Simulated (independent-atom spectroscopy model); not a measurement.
## Angle-resolved photoemission from 0.69 nm V on Si

Simulated: angle-resolved photoelectron peak ratio of a uniform film on a substrate, with effective attenuation lengths from TPP-2M inelastic mean free paths (nominal band gaps) corrected for elastic scattering by the single-scattering albedo, Dirac-Hartree-Slater cross sections, magic-angle geometry in the dipole approximation. Angles are from the surface normal. Film V (5.53 g/cm³) on Si (2.33 g/cm³), photon energy 9251.7 eV, peaks V 1s (film) and Si 1s (substrate).

Attenuation lengths: 5.11 nm for the film peak in the film, 9.25 nm for the substrate peak in the film and 12.1 nm in the substrate.

The ratio is R = R∞·[1 − exp(−d/(L_f cos θ))]/exp(−d/(L_s cos θ)), with L_f and L_s the first two lengths and R∞ = 3.476 the ratio of the bulk signals, which holds the third.

```tsv
emission angle (°)	film/substrate ratio
0	0.473
10	0.480
20	0.504
30	0.547
40	0.619
45	0.672
50	0.740
55	0.830
```
